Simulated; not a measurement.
**Ba2SnSe4, one structure, two calculations**

Cell: a Materials Project structure (computed, not necessarily an observed phase), taken as it stands.

```
Ba Sn Se
1.0
     8.64735    0.00000    0.00000
     0.00000    9.40762    0.00000
    -5.14264    0.00000   11.47916
Ba Sn Se
8 4 16
Direct
  0.90592 0.88471 0.15653
  0.09408 0.38471 0.34347
  0.09408 0.11529 0.84347
  0.90592 0.61529 0.65653
  0.53438 0.84810 0.34042
  0.46562 0.34810 0.15958
  0.46562 0.15190 0.65958
  0.53438 0.65190 0.84042
  0.19523 0.81351 0.50655
  0.80477 0.31351 0.99345
  0.80477 0.18649 0.49345
  0.19523 0.68649 0.00655
  0.23938 0.88191 0.71176
  0.76062 0.38191 0.78824
  0.76062 0.11809 0.28824
  0.23938 0.61809 0.21176
  0.23696 0.02005 0.39058
  0.76304 0.52005 0.10942
  0.76304 0.97995 0.60942
  0.23696 0.47995 0.89058
  0.91101 0.69107 0.39398
  0.08899 0.19107 0.10602
  0.08899 0.30893 0.60602
  0.91101 0.80893 0.89398
  0.42253 0.63021 0.54162
  0.57747 0.13021 0.95838
  0.57747 0.36979 0.45838
  0.42253 0.86979 0.04162
```

Atom numbers follow the list; atoms alike are taken as one site, whose name carries the number of the first.

First run. Level of theory: DFT, PBE, plane waves and PAW, scalar-relativistic, 420 eV cutoff, Γ-centred 4×3×3 k-points, Fermi–Dirac smearing 0.02 eV.

```json
{"site": "Ba1", "atom": "1", "V_zz (10²¹ V/m²)": "5.56", "η": "0.67"}
{"site": "Ba5", "atom": "5", "V_zz (10²¹ V/m²)": "7.84", "η": "0.69"}
{"site": "Sn", "atom": "9", "V_zz (10²¹ V/m²)": "-3.35", "η": "0.41"}
{"site": "Se13", "atom": "13", "V_zz (10²¹ V/m²)": "28.8", "η": "0.34"}
{"site": "Se17", "atom": "17", "V_zz (10²¹ V/m²)": "31.4", "η": "0.20"}
{"site": "Se21", "atom": "21", "V_zz (10²¹ V/m²)": "29.7", "η": "0.11"}
{"site": "Se25", "atom": "25", "V_zz (10²¹ V/m²)": "30.7", "η": "0.07"}
```

Second run. The same atoms and settings, except that the cutoff is 550 eV.

(1) What does the second run give?

Answers

(1) 

| site | atom | V_zz | η | change of V_zz |
| --- | --- | --- | --- | --- |
| Ba1 | 1 | 5.56 | 0.67 | 0.00 |
| Ba5 | 5 | 7.84 | 0.69 | 0.00 |
| Sn | 9 | -3.35 | 0.41 | 0.00 |
| Se13 | 13 | 28.8 | 0.34 | -0.01 |
| Se17 | 17 | 31.4 | 0.20 | 0.00 |
| Se21 | 21 | 29.7 | 0.11 | 0.00 |
| Se25 | 25 | 30.7 | 0.07 | -0.01 |

No V_zz moves by more than 0.01. Isomer shifts (Sn against SnO₂, from the density at the nucleus and a line fitted to measured compounds for each functional; the lines scatter by about 0.1 mm/s, so smaller changes between functionals mean little): Sn 1.52 → 1.52 mm/s.

The largest force is 0.3 eV/Å, so the atoms aren't at the calculated equilibrium and relaxing them would move these values. Without spin–orbit coupling (the program notes it for Ba and Sn) the gradients can shift by some per cent, and by up to a factor of two, as the program warns.

Cost: of two timed runs behind this (inputs of 28 atoms), the shorter took 5 min of wall time and the longer 8.6 min, on 2 threads of Intel Xeon at 2.5 GHz (Skylake/Cascade Lake). Launch command: `dft run input.yaml --threads 2 --pin off --max-ram 5120MiB --backend cpu --events-out ev --progress --plain --runs-dir out`. The hosts were shared with other jobs. The program was a development build.
